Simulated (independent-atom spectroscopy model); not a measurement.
# Angle-resolved photoemission from 0.72 nm La on GaN

Model calculation of the angle-resolved photoelectron peak ratio of a uniform film on a substrate, with effective attenuation lengths from TPP-2M inelastic mean free paths (nominal band gaps) corrected for elastic scattering by the single-scattering albedo, Dirac-Hartree-Slater cross sections, magic-angle geometry in the dipole approximation. Angles are from the surface normal. Film La (6.01 g/cm³) on GaN (6.15 g/cm³), photon energy 1486.7 eV, peaks La 3d5/2 (film) and Ga 2p3/2 (substrate).

Attenuation lengths: 1.18 nm for the film peak in the film, 0.792 nm for the substrate peak in the film and 0.707 nm in the substrate.

The ratio is R = R∞·[1 − exp(−d/(L_f cos θ))]/exp(−d/(L_s cos θ)), with L_f and L_s the first two lengths and R∞ = 1.270 the ratio of the bulk signals, which holds the third.

| emission angle (°) | film/substrate ratio |
| --- | --- |
| 0 | 1.44 |
| 10 | 1.48 |
| 20 | 1.59 |
| 30 | 1.83 |
| 40 | 2.28 |
| 45 | 2.65 |
| 50 | 3.20 |
| 55 | 4.06 |
